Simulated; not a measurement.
Input:

Input:
```yaml
crystal:
  lattice:
    - [5.03798, 0.0, 0.0]
    - [0.0, 5.0661, 0.0]
    - [0.0, 0.0, 5.25411]
  atoms:
    - { symbol: Sc, position: [0.26748, 0.24144, 0.03301] }
    - { symbol: Sc, position: [0.73252, 0.74144, 0.96699] }
    - { symbol: Sc, position: [0.26748, 0.74144, 0.46699] }
    - { symbol: Sc, position: [0.73252, 0.24144, 0.53301] }
    - { symbol: F, position: [0.07135, 0.37927, 0.36787] }
    - { symbol: F, position: [0.92865, 0.87927, 0.63213] }
    - { symbol: O, position: [0.07135, 0.87927, 0.13213] }
    - { symbol: O, position: [0.92865, 0.37927, 0.86787] }
    - { symbol: F, position: [0.46012, 0.49229, 0.73395] }
    - { symbol: F, position: [0.53988, 0.99229, 0.26605] }
    - { symbol: O, position: [0.46012, 0.99229, 0.76605] }
    - { symbol: O, position: [0.53988, 0.49229, 0.23395] }
kpoints:
  mp_grid: { grid: [5, 5, 5] }
basis: { xc_grid: 2 }
hamiltonian:
  xc: pbe
  pseudopotentials: { paw: { folder: ./paw }, kind: paw }
scf:
  occupations: { method: gaussian, width: 0.05 }
relax:
  f_tol: 0.02
  max_steps: 150
  cell: {}
output: { eigenvalues: true }
```

Output (shortened):

```
Pseudopotential: Sc, paw, valence charge 11
Pseudopotential: F, paw, valence charge 7
Pseudopotential: O, paw, valence charge 6
Functional definition: PBE
Crystal: 12 atoms, lattice volume = 134.100 Å³
Basis set: ecut = 420 eV, 2605 PW (Γ), exchange–correlation on 72×72×72 points (8 copies of the dense FFT grid, shifted against one another)
Bands: 60, of which v1, the nominal top of the filled ones, is band 48 counted from 1 (47 counted from 0)
Symmetry: 2 space group operations
Space group: P21 (ITA 4), of the structure as read, at distance tolerance 5.1e-5 Å
k-points: 39 of 125 (time reversal used)
SCF 1 converged in 10 iterations: F = -14068.364587 eV  dr2 = 5.42e-8
relax step   1: F+E_penalty+E_count = -14068.36458729 eV  Δ(F+E_penalty+E_count) = +0.000e0 eV  max|allowed force component| = 1.300e0 eV/Å  Δτ_max = 0.0000 Å  P = +1.865 GPa  Ω = 134.100 Å³  (10 SCF iters, dr2 threshold 1.00e-7 eV, accepted)
Crystal: 12 atoms, lattice volume = 135.421 Å³
Basis set: ecut = 420 eV, 2641 PW (Γ), exchange–correlation on 72×72×72 points (8 copies of the dense FFT grid, shifted against one another)
SCF 2 converged in 8 iterations: F = -14068.895861 eV  dr2 = 5.92e-7
relax step   2: F+E_penalty+E_count = -14068.89586069 eV  Δ(F+E_penalty+E_count) = -5.313e-1 eV  max|allowed force component| = 6.622e-1 eV/Å  Δτ_max = 0.1415 Å  P = +0.730 GPa  Ω = 135.421 Å³  energy of the carried Pulay correction = -3.117e-3 eV  (8 SCF …
Crystal: 12 atoms, lattice volume = 136.287 Å³
Basis set: ecut = 420 eV, 2685 PW (Γ), exchange–correlation on 72×72×72 points (8 copies of the dense FFT grid, shifted against one another)
SCF 3 converged in 7 iterations: F = -14069.055781 eV  dr2 = 1.01e-6
relax step   3: F+E_penalty+E_count = -14069.05578098 eV  Δ(F+E_penalty+E_count) = -1.599e-1 eV  max|allowed force component| = 2.170e-1 eV/Å  Δτ_max = 0.0550 Å  P = +0.250 GPa  Ω = 136.287 Å³  energy of the carried Pulay correction = -5.146e-3 eV  (7 SCF …
Crystal: 12 atoms, lattice volume = 136.373 Å³
Basis set: ecut = 420 eV, 2669 PW (Γ), exchange–correlation on 72×72×72 points (8 copies of the dense FFT grid, shifted against one another)
SCF 4 converged in 7 iterations: F = -14069.094636 eV  dr2 = 1.01e-6
relax step   4: F+E_penalty+E_count = -14069.09463574 eV  Δ(F+E_penalty+E_count) = -3.885e-2 eV  max|allowed force component| = 1.210e-1 eV/Å  Δτ_max = 0.0949 Å  P = +0.420 GPa  Ω = 136.373 Å³  energy of the carried Pulay correction = -5.348e-3 eV  (7 SCF …
Crystal: 12 atoms, lattice volume = 136.763 Å³
Basis set: ecut = 420 eV, 2681 PW (Γ), exchange–correlation on 72×72×72 points (8 copies of the dense FFT grid, shifted against one another)
SCF 5 converged in 6 iterations: F = -14069.102712 eV  dr2 = 9.28e-7
relax step   5: F+E_penalty+E_count = -14069.10271160 eV  Δ(F+E_penalty+E_count) = -8.076e-3 eV  max|allowed force component| = 2.624e-2 eV/Å  Δτ_max = 0.0264 Å  P = -0.074 GPa  Ω = 136.763 Å³  energy of the carried Pulay correction = -6.255e-3 eV  (6 SCF …
Crystal: 12 atoms, lattice volume = 136.719 Å³
SCF 6 converged in 6 iterations: F = -14069.103236 eV  dr2 = 3.29e-8
relax step   6: F+E_penalty+E_count = -14069.10323637 eV  Δ(F+E_penalty+E_count) = -5.248e-4 eV  max|allowed force component| = 7.269e-3 eV/Å  Δτ_max = 0.0086 Å  P = +0.012 GPa  Ω = 136.719 Å³  energy of the carried Pulay correction = -6.152e-3 eV  (6 SCF …
Crystal: 12 atoms, lattice volume = 136.719 Å³
SCF 7 converged in 7 iterations: F = -14069.116034 eV  dr2 = 6.63e-11
relax step   7: F+E_penalty+E_count = -14069.11603383 eV  Δ(F+E_penalty+E_count) = -1.280e-2 eV  max|allowed force component| = 7.084e-3 eV/Å  Δτ_max = 0.0000 Å  P = +0.192 GPa  Ω = 136.719 Å³  stress off target by 4.29e-1 GPa  SCF on the basis re-selected at …
Crystal: 12 atoms, lattice volume = 136.952 Å³
Basis set: ecut = 420 eV, 2687 PW (Γ), exchange–correlation on 72×72×72 points (8 copies of the dense FFT grid, shifted against one another)
SCF 8 converged in 6 iterations: F = -14069.115987 eV  dr2 = 4.05e-8
relax step   8: F+E_penalty+E_count = -14069.11598653 eV  Δ(F+E_penalty+E_count) = +4.731e-5 eV  max|allowed force component| = 1.006e-2 eV/Å  Δτ_max = 0.0053 Å  P = -0.042 GPa  Ω = 136.952 Å³  energy of the carried Pulay correction = -5.509e-4 eV  (6 SCF …
Crystal: 12 atoms, lattice volume = 136.930 Å³
Basis set: ecut = 420 eV, 2683 PW (Γ), exchange–correlation on 72×72×72 points (8 copies of the dense FFT grid, shifted against one another)
SCF 9 converged in 6 iterations: F = -14069.116110 eV  dr2 = 9.01e-9
relax step   9: F+E_penalty+E_count = -14069.11611016 eV  Δ(F+E_penalty+E_count) = -1.236e-4 eV  max|allowed force component| = 3.167e-3 eV/Å  Δτ_max = 0.0033 Å  P = +0.012 GPa  Ω = 136.930 Å³  energy of the carried Pulay correction = -4.982e-4 eV  (6 SCF …
Crystal: 12 atoms, lattice volume = 136.930 Å³
SCF 10 converged in 6 iterations: F = -14069.116625 eV  dr2 = 3.23e-11
relax step  10: F+E_penalty+E_count = -14069.11662452 eV  Δ(F+E_penalty+E_count) = -5.144e-4 eV  max|allowed force component| = 3.185e-3 eV/Å  Δτ_max = 0.0000 Å  P = +0.014 GPa  Ω = 136.930 Å³  stress off target by 2.68e-2 GPa  SCF on the basis re-selected at …
SCF converged after 6 iterations
Free energy (F): -14069.116625 eV
Harris-Foulkes:  -14069.116625 eV  (|F-HF|=2.73e-11)
Internal energy: -14069.116625 eV  (E = F + TS)
E sigma→0 (E₀):  -14069.116625 eV
Fermi energy:    9.692438 eV
--- Per-component energies (eV) ---
  E_band       = -719.672929
  E_kinetic    = 2297.704863
  E_local      = -6358.022648  (includes V_loc(G=0)·N_el)
  E_nonlocal   = 1114.371597
  E_hartree    = 2281.510953
  E_xc         = -944.842295
  E_vxc        = -1191.803479  (∫ρ·V_xc dr)
  E_paw        = -5426.929625  (= ΣΔE_a)
  E_vpaw       = -1144.951108  (= ΣTr[D̂ρ^β])
  E_aug_tail   = 0.006043  (compensation charges beyond the density's cutoff)
  E_ewald      = -7032.915513
  E_smearing   =  0.000000  (= −TS)
  E_closure    =  0.000000  (closes the sum)
  Σ components = -14069.116625   (vs F -14069.116625, Δ=0.00e0)
--- Forces (eV/Å), atoms counted from 1 ---
  atom   1  Sc     0.00265072    -0.00191529    -0.00318498
  atom   2  Sc    -0.00265072    -0.00191529     0.00318498
  atom   3  Sc    -0.00036979     0.00251610     0.00100580
  atom   4  Sc     0.00036979     0.00251610    -0.00100580
  atom   5  F     -0.00116670    -0.00010503     0.00112675
  atom   6  F      0.00116670    -0.00010503    -0.00112675
  atom   7  O      0.00023562     0.00008757    -0.00014129
  atom   8  O     -0.00023562     0.00008757     0.00014129
  atom   9  F      0.00156532     0.00063762    -0.00057483
  atom  10  F     -0.00156532     0.00063762     0.00057483
  atom  11  O     -0.00125385    -0.00122263     0.00074194
  atom  12  O      0.00125385    -0.00122263    -0.00074194
  max |Σ_I F_I| component: 3.31e-6 eV/Å
--- Stress (GPa, compression-positive) ---
        0.016835       0.000000      -0.014872
        0.000000       0.021876       0.000000
       -0.014872       0.000000       0.004731
  P = ⅓ Tr σ = 0.0145 GPa (0.145 kbar)
--- Band table (eV; the first three rows and the last of 39) ---
  k-point 0: bands = ["-40.1298", "-40.1081", "-39.9760", "-39.9618", "-19.2691", "-19.1022", "-18.9364", "-18.8683", "-18.7798", "-18.6766", "-18.6477", "-18.6407", "-18.6354", "-18.5696", "-18.5299", "-18.5177", "-15.2954", "-14.9297", "-14.1899", …
  k-point 1: bands = ["-40.1291", "-40.1083", "-39.9765", "-39.9618", "-19.2351", "-19.0833", "-18.9187", "-18.8679", "-18.7899", "-18.6856", "-18.6687", "-18.6545", "-18.6436", "-18.5955", "-18.5331", "-18.5203", "-15.2491", "-14.9454", "-14.1886", …
  k-point 2: bands = ["-40.1279", "-40.1088", "-39.9773", "-39.9617", "-19.1606", "-19.0526", "-18.8928", "-18.8650", "-18.8097", "-18.7519", "-18.6869", "-18.6738", "-18.6505", "-18.6261", "-18.5380", "-18.5247", "-15.1541", "-14.9911", "-14.1868", …
  k-point 38: bands = ["-40.1202", "-40.1158", "-39.9705", "-39.9691", "-19.1818", "-19.1183", "-18.9047", "-18.8807", "-18.7754", "-18.7345", "-18.6922", "-18.6598", "-18.6218", "-18.6041", "-18.5392", "-18.5235", "-15.1042", "-15.0312", "-14.1744", …
--- Relaxed structure (8 steps of the walk, 8 accepted, 2 SCFs on fresh bases) ---
  F+E_penalty+E_count = -14069.11662452 eV   max|allowed force component| = 3.185e-3 eV/Å   (the final SCF, on the basis selected at the relaxed cell)
  cell:  # Å, volume = 136.9300 Å³
    - [5.079726371028834, 0.0, -0.1604297000329306]
    - [0.0, 5.117467733629727, 0.0]
    - [-0.16731215511772993, 0.0, 5.272767403316646]
  atoms:
    - { symbol: Sc, position: [0.25685008070984255, 0.22059802098011688, 0.014742569517714379] }
    - { symbol: Sc, position: [0.7431499192901573, 0.7205980209801168, 0.9852574304822856] }
    - { symbol: Sc, position: [0.2809811390553051, 0.746305731891174, 0.44554285698635865] }
    - { symbol: Sc, position: [0.7190188609446949, 0.24630573189117394, 0.5544571430136415] }
    - { symbol: F, position: [0.059979977851529705, 0.3811834827491276, 0.3717669314890748] }
    - { symbol: F, position: [0.9400200221484702, 0.8811834827491274, 0.6282330685109254] }
    - { symbol: O, position: [0.07186864219528627, 0.8905941418304881, 0.14152169929561506] }
    - { symbol: O, position: [0.9281313578047136, 0.39059414183048835, 0.8584783007043852] }
    - { symbol: F, position: [0.44061563236934337, 0.49339819860659906, 0.7402798207339246] }
    - { symbol: F, position: [0.5593843676306565, 0.9933981986065986, 0.25972017926607555] }
    - { symbol: O, position: [0.47175055940057803, 0.9939204239424942, 0.7511223223645062] }
    - { symbol: O, position: [0.5282494405994219, 0.49392042394249414, 0.24887767763549404] }
```

Cost: roughly 9 core-minutes on shared cores.

Space group P2_1. The start of the workflow was typed in or built on a structure type; neither database checked (COD, Materials Project) lists it. Whether it is the stable phase at ambient conditions was not checked. The PBE relaxation kept the symmetry of its start; whether a distortion lowers the energy is not shown. The run is not spin-polarised.

Potentials: the earlier of the program's two PAW sets.

The program is a plane-wave DFT code.
